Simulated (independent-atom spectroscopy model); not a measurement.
# Angle-resolved photoemission from 1.3 nm Si₃N₄ on InP

Model calculation of the angle-resolved photoelectron peak ratio of a uniform film on a substrate, with effective attenuation lengths from TPP-2M inelastic mean free paths (nominal band gaps) corrected for elastic scattering by the single-scattering albedo, Dirac-Hartree-Slater cross sections, magic-angle geometry in the dipole approximation. Angles are from the surface normal. Film Si₃N₄ (3.12 g/cm³) on InP (4.81 g/cm³), photon energy 1486.7 eV, peaks N 1s (film) and In 3d5/2 (substrate).

Attenuation lengths: 2.28 nm for the film peak in the film, 2.20 nm for the substrate peak in the film and 1.98 nm in the substrate.

The ratio is R = R∞·[1 − exp(−d/(L_f cos θ))]/exp(−d/(L_s cos θ)), with L_f and L_s the first two lengths and R∞ = 0.4254 the ratio of the bulk signals, which holds the third.

```tsv
emission angle (°)	film/substrate ratio
0	0.334
10	0.341
20	0.364
30	0.407
40	0.484
45	0.544
50	0.628
55	0.752
```
